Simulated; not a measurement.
CoNiN2:
```
CoNiN2
1.0
    1.36917     0.79049     5.74285
   -1.36917     0.79049     5.74285
    0.00000    -1.58098     5.74285
Co Ni N
1 1 2
Cartesian
  0.00000   0.00000   8.61428
  0.00000   0.00000   0.00000
  0.00000   0.00000  15.43363
  0.00000   0.00000   1.79492
```
The run is spin-polarised and ends weakly ferromagnetic, with 0.24 μB per cell and spin down (↓) in the majority.

Relaxed with PBE. Special points in fractions of this cell's reciprocal vectors: Γ (0.000, 0.000, 0.000); T (0.500, 0.500, 0.500); H2 (0.821, 0.179, 0.500); H0 (0.500, -0.179, 0.179); L (0.500, 0.000, 0.000); S0 (0.340, -0.340, 0.000); S2 (0.660, 0.000, 0.340); F (0.500, 0.000, 0.500).

Q: List the band energies nearest the Fermi level at these points for PBE in a plane-wave PAW code.

A: In eV from the Fermi level; about four levels below and three above (degenerate sets whole), none deeper than 8.9 eV; points with the same levels are listed once.

```csv
k,below,above
Γ ↑,-1.42 -1.42 -1.30 -1.30 -1.28,0.14 0.14 3.66 3.66
T ↑,-1.57 -1.57 -1.41 -1.41 -0.38,1.06 1.06 3.23 3.23
H2 ↑,-0.96 -0.85 -0.61 -0.10,0.89 2.46 2.73
L ↑,-0.83 -0.33 -0.24 -0.09,0.89 2.54 2.98
S0 ↑,-0.90 -0.88 -0.65 -0.03,0.86 2.50 2.64
F ↑,-1.39 -0.83 -0.33 -0.12,0.65 3.11 3.50
Γ ↓,-1.45 -1.45 -1.42 -1.35 -1.35,0.08 0.08 3.57 3.57
T ↓,-1.74 -1.74 -1.43 -1.43 -0.52,1.00 1.00 3.14 3.14
H2 ↓,-1.02 -1.00 -0.71 -0.26,0.81 2.37 2.65
L ↓,-1.03 -1.03 -0.42 -0.36 -0.13,0.85 2.47 2.89
S0 ↓,-1.04 -0.95 -0.78 -0.18,0.77 2.42 2.57
F ↓,-1.48 -1.03 -0.36 -0.27,0.57 3.03 3.42
```

Space group R-3m. The start of the workflow was typed in or built on a structure type; neither database checked (COD, Materials Project) lists it. Whether it is the stable phase at ambient conditions was not checked. The cell was relaxed with PBE under the symmetry of its start; its stability against distortions is not shown here. The final state is weakly ferromagnetic, the only order run, not a proven ground state: on a coarser k-mesh (14×14×14 against 17×17×17) the moment vanished, so the small spin splitting of the levels is uncertain. Its formation energy is positive at this level, so the cell may be metastable or incomplete. No Hubbard U is applied.

Potentials: the later of the program's two PAW sets.
